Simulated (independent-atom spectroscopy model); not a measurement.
## Cs₂P₃: electron backscattering and penetration

Material: Cs₂P₃, density 3.376 g/cm³ (from a cell in the Crystallography Open Database). Simulated by single-scattering Monte Carlo in a thick homogeneous target (6000 tracks per energy, so values carry statistical noise): Dirac partial-wave elastic cross sections of free atoms and continuous slowing down by the Joy-Luo formula, without straggling or secondary electrons. Tracks are followed down to 3 % of the beam energy or 100 eV, whichever is larger.

Beam tilt 30° from the normal.

```csv
beam (keV),backscatter coefficient,mean exit energy / beam energy,depth holding 99 % of tracks (nm),median deposition depth (nm),radius holding 90 % of exits (nm)
7,0.39,0.73,520,150,280
15,0.41,0.74,1700,490,950
20,0.42,0.74,2700,780,1600
```

Run: 1.3 s of CPU time on 1 thread of Intel(R) Xeon(R) Processor @ 2.60GHz (shared host), peak memory 0.87 GiB.
